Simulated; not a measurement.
AlBW in space group Cmcm (No. 63; W on 4c, Al on 4c, B on 4c) at seven volumes, plane-wave PAW PBE, shape and atoms relaxed at each. One row is withheld.

```csv
V (Å³/atom),P (GPa)
10.667,?
11.019,16.10
11.371,7.38
11.722,-0.01
12.074,-6.26
12.426,-11.49
12.777,-15.79
```

Problem. Fit the shown pressures and predict the withheld one.

Solution. P = (3/2)B₀(x^(7/2) − x^(5/2))[1 + (3/4)(B′ − 4)(x − 1)] with x = (V₀/V)^(2/3). Least squares on the six rows gives V₀ = 11.721 Å³/atom, B₀ = 225 GPa, B′ = 4.78. At V = 10.667, x = 1.0648 and P = 26.57 GPa. The run itself gave 26.35 GPa.

The workflow started from an entry of the Crystallography Open Database (COD, 293 K). Its standing as an ambient phase is unchecked. Symmetry was held in the PBE relaxation; its stability against distortions is not shown here. The run is not spin-polarised. Spin–orbit coupling is left out wherever it is not named.

Potentials: the later of the program's two PAW sets.
